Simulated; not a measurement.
AlGaAs2 (ordering on zincblende): G0W0 against its settings

AlGaAs2, ordered on the zincblende lattice (R3m) with 4 atoms a cell, relaxed with r2SCAN; one-shot G0W0 without spin-orbit coupling. The cell comes from a prototype generator: it can be a known phase or a hypothetical one. Spin polarisation is off.

```
CELL_PARAMETERS angstrom
2.00669 1.15856 6.54570
-2.00669 1.15856 6.54570
0.00000 -2.31713 6.54570
ATOMIC_POSITIONS crystal
Al 0.00033 0.00033 0.00033
Ga 0.49983 0.49983 0.49983
As 0.37473 0.37473 0.37473
As 0.87512 0.87512 0.87512
```

Gaps are read over the mesh points alone. G0W0 here is at a finite number of bands, screening cutoff and k mesh, not at the basis limit.
```tsv
start	potentials	frequency model	mesh	empty bands	screening cutoff (eV)	Kohn-Sham gap (eV)	G0W0 gap (eV)
r2SCAN	PAW	contour deformation	4×4×4	207	100	1.34	1.95
r2SCAN	PAW	contour deformation	4×4×4	500	180	1.34	1.90
r2SCAN	PAW	contour deformation	4×4×4	971	260	1.34	1.82
HSE06	PAW	contour deformation	4×4×4	500	180	1.74	2.06
PBE	PAW	contour deformation	4×4×4	500	180	0.87	1.65
PBE0	PAW	contour deformation	4×4×4	500	180	2.36	2.22
r2SCAN	PAW	Godby-Needs pole	4×4×4	500	180	1.34	1.94
r2SCAN	PAW	contour deformation	6×6×6	148	80	1.34	1.97
r2SCAN	norm-conserving	contour deformation	4×4×4	500	180	1.34	1.94
```

Over the mesh points the r2SCAN gap of 1.34 eV becomes a quasiparticle gap of 1.82 eV (direct at Γ), a change of +0.48 eV. Renormalisation factors Z lie between 0.76 and 0.79.

Raising bands and cutoff together moves the gap by -0.05 eV (100 to 180 eV), then -0.08 eV (180 to 260 eV); the last step is still large, so the basis limit isn't reached. Starting from HSE06 (1.74 eV against r2SCAN's 1.34 eV) gives 2.06 eV, +0.16 eV from G0W0@r2SCAN at the same screening cutoff. Starting from PBE (0.87 eV against r2SCAN's 1.34 eV) gives 1.65 eV, -0.25 eV from G0W0@r2SCAN at the same screening cutoff. Starting from PBE0 (2.36 eV against r2SCAN's 1.34 eV) gives 2.22 eV, +0.32 eV from G0W0@r2SCAN at the same screening cutoff. The Godby-Needs plasmon pole differs from contour deformation by +0.04 eV. Norm-conserving potentials (wave cutoff 1230 eV against 500 eV) shift the quasiparticle gap by +0.04 eV and the r2SCAN gap by 0.00 eV. r2SCAN runs take a wave cutoff of 500 eV.

The program warns that the k mesh is coarse for exact exchange in some of these runs, so their gaps aren't converged.

With a shallow d shell on the cation, G0W0 converges slowly in bands and cutoff, so these values are in doubt.

Cost: 9 timed runs behind this (inputs of 4 atoms) took 21 to 83 s of wall time each (median 44 s), on one NVIDIA H100 GPU, with 2 threads of AMD EPYC 7R13 (Zen 3). The hosts were shared, and the program was a development build.
